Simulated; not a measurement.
Strain response of CsH

Level of theory: DFT PBE, scalar-relativistic, plane waves, PAW. Settings: 420 eV cutoff, 6×6×4 k-mesh, Gaussian smearing of 0.02 eV, no spin polarisation.

Starting point, cell and atoms relaxed:

```
Cs H
1.0
     3.21650    3.21650    0.00000
    -3.21650    3.21650    0.00000
     0.00000    0.00000    6.43301
Cs H
2 2
Direct
  0.00000 0.00000 0.00000
  0.50000 0.50000 0.50000
  0.50000 0.50000 0.00000
  0.00000 0.00000 0.50000
```

Deformation: biaxial strain in the a-b plane, with the length and tilt of c and the atoms relaxed, all within the symmetry that the strain leaves. Energies are extrapolated to zero smearing. Gaps are Kohn–Sham gaps over the whole zone.

Spin-orbit coupling is left out, which matters for the bands and energies of heavy elements.

```tsv
strain (%)	ΔE (meV/atom)	a (Å)	b (Å)	c (Å)	gap (eV)
-6.0	21.8	4.276	4.276	6.549	2.20
-4.0	9.0	4.367	4.367	6.514	2.27
-2.0	2.1	4.458	4.458	6.476	2.32
+0.0	0.0	4.549	4.549	6.433	2.36
+2.0	1.7	4.640	4.640	6.396	2.39
+4.0	6.5	4.731	4.731	6.355	2.40
+6.0	13.8	4.822	4.822	6.314	2.41
```

What stiffness (1/V) d²E/dε² at zero strain does a cubic fit over all points give?

A cubic fit gives (1/V) d²E/dε² = 48 GPa at zero strain (twice the biaxial modulus).

How does the free axis c answer a small strain?

Between the innermost points its strain is -0.31 times the applied one.

How fast does the gap move with strain on either side?

19 meV per percent on the compressed side and 14 meV per percent on the stretched side.

Cost: 14 of the runs behind this (inputs of 4 atoms) needed 3.4 to 18 s of wall time each (median 9.2 s), on one thread (processor not recorded). Of these: PBE single point, 3.4 s; PBE cell relaxation (6 runs), 13 to 18 s each. Each time covers all that its run computed. The program was a development build.
